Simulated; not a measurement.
TaRu (CsCl type, Pm-3m) at seven volumes, DFT-PBE with PAW potentials, scaled uniformly. One row is withheld.

```json
[
 {"V (Å³/atom)": "14.539", "P (GPa)": "29.00"},
 {"V (Å³/atom)": "15.018", "P (GPa)": "17.74"},
 {"V (Å³/atom)": "15.497", "P (GPa)": "?"},
 {"V (Å³/atom)": "15.977", "P (GPa)": "0.00"},
 {"V (Å³/atom)": "16.456", "P (GPa)": "-6.95"},
 {"V (Å³/atom)": "16.935", "P (GPa)": "-12.85"},
 {"V (Å³/atom)": "17.415", "P (GPa)": "-17.88"}
]
```

Problem. Fit the shown pressures and predict the withheld one.

Solution. P = (3/2)B₀(x^(7/2) − x^(5/2))[1 + (3/4)(B′ − 4)(x − 1)] with x = (V₀/V)^(2/3). Least squares on the six rows gives V₀ = 15.977 Å³/atom, B₀ = 250 GPa, B′ = 4.36. At V = 15.497, x = 1.0205 and P = 8.15 GPa. The run itself gave 8.16 GPa.

The first step of the workflow began from a Materials Project structure, measured or hypothetical; the Crystallography Open Database files this formula in space group No. 221, but the cells were not matched. Whether it is the stable phase at ambient conditions was not checked. The cell was relaxed with PBE under the symmetry of its start. At this level the phase is mechanically unstable. No spin polarisation was allowed. Spin–orbit coupling is left out wherever it is not named.

Potentials: the later of the program's two PAW sets.
